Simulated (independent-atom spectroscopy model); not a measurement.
# Simulated characterisation of ReB₂

Density 12.672 g/cm³ (from a cell in the Crystallography Open Database); formula mass 208 g/mol; mass fractions Re 89.6 %, B 10.4 %.

**X-ray optical constants.** With n = 1 − δ + iβ, δ and β are computed by summing Henke factors over the formula unit; they are rough near edges. The attenuation length counts photoabsorption alone, and no critical angle is given where β exceeds 0.3 δ.

```
hν (eV)          δ          β  attenuation length (μm)  critical angle (°)
    491  4.448e-03  2.944e-03                   0.0683                   –
  929.7  1.676e-03  5.927e-04                    0.179                   –
   1070  1.290e-03  3.916e-04                    0.235                   –
   1300  8.735e-04  2.162e-04                    0.351                2.39
 1486.7  6.499e-04  1.419e-04                    0.468                2.07
   1740  4.218e-04  8.635e-05                    0.657                1.66
   2440  2.812e-04  1.397e-04                    0.289                   –
 4510.8  1.012e-04  1.850e-05                     1.18               0.815
22162.9  4.364e-06  2.478e-07                     18.0               0.169
```

The total electron density is 3.12 per Å³.

**Electron mean free paths.** Calculated: TPP-2M for λ, Dirac partial waves of free atoms for elastic scattering, and the effective attenuation length L = λ(1 − 0.738 ω), ω being the single-scattering albedo. The TPP-2M gap parameter is set to 0, which shortens the paths if the solid is an insulator. Both formulas are extrapolated above 2 keV.

TPP-2M valence count per formula unit: 13; free-electron plasmon energy 25.6 eV.

| energy (eV) | inelastic λ (nm) | elastic (nm) | transport (nm) | albedo | attenuation length (nm) |
| --- | --- | --- | --- | --- | --- |
| 100 | 0.441 | 0.160 | 0.737 | 0.374 | 0.319 |
| 200 | 0.545 | 0.242 | 1.56 | 0.259 | 0.441 |
| 285 | 0.653 | 0.311 | 1.84 | 0.262 | 0.527 |
| 500 | 0.923 | 0.459 | 2.28 | 0.288 | 0.726 |
| 746 | 1.21 | 0.589 | 2.92 | 0.294 | 0.951 |
| 1200 | 1.72 | 0.783 | 4.39 | 0.281 | 1.36 |
| 3000 | 3.50 | 1.35 | 12.2 | 0.223 | 2.92 |
| 10000 | 9.40 | 2.81 | 62.6 | 0.131 | 8.49 |

**Photon attenuation.** Computed as the mass-weighted sum of elemental attenuation coefficients from the Elam tables.

| hν (keV) | μ/ρ (cm²/g) | half-value layer (mm) | photo (%) | coherent (%) | incoherent (%) |
| --- | --- | --- | --- | --- | --- |
| 2.23 | 2732 | 0.000200 | 99.7 | 0.3 | 0.0 |
| 5 | 516.9 | 0.00106 | 98.7 | 1.3 | 0.0 |
| 8.048 | 157.1 | 0.00348 | 96.8 | 3.1 | 0.0 |
| 10 | 90.73 | 0.00603 | 95.4 | 4.5 | 0.1 |
| 30 | 21.24 | 0.0258 | 94.4 | 5.2 | 0.4 |
| 140.5 | 1.743 | 0.314 | 88.9 | 5.3 | 5.8 |
| 181 | 0.9355 | 0.585 | 83.5 | 6.2 | 10.3 |
| 200 | 0.7393 | 0.740 | 80.7 | 6.6 | 12.7 |
| 511 | 0.1308 | 4.18 | 40.6 | 6.4 | 53.0 |

**Photoelectron survey.** Simulated survey. Each area is atoms × Dirac-Hartree-Slater cross section × dipole angular factor (unpolarised light) × TPP-2M mean free path, with flat transmission and tabulated elemental binding energies, so there are no chemical shifts. The TPP-2M gap parameter is set to 0, which shortens the paths if the solid is an insulator. At this photon energy non-dipole terms are ignored and TPP-2M is extrapolated. Listed are full shells bound by more than 14 eV, with kinetic energy above 150 eV and area above 1 % of the strongest (a doublet is listed only if both partners pass the cuts on binding and kinetic energy, and then whole if its stronger partner passes 1 %); Auger lines and the 2s levels of N, O and F are left out, and shallow levels are bands in real solids.

Conditions: photon energy 2984.3 eV, 45° between source and analyser.

Peaks as binding energy (eV) (assignment, relative intensity): 34.6 (Re 5p3/2, 3.4), 40.5 (Re 4f7/2, 8.4), 42.9 (Re 4f5/2, 6.7), 45.6 (Re 5p1/2, 1.8), 83.0 (Re 5s, 1.6), 188.0 (B 1s, 1.4), 260.5 (Re 4d5/2, 29.4), 273.9 (Re 4d3/2, 21.0), 446.8 (Re 4p3/2, 20.0), 518.7 (Re 4p1/2, 9.4), 625.4 (Re 4s, 7.1), 1883.0 (Re 3d5/2, 100.0), 1949.0 (Re 3d3/2, 68.7), 2367.0 (Re 3p3/2, 30.2), 2682.0 (Re 3p1/2, 8.4).
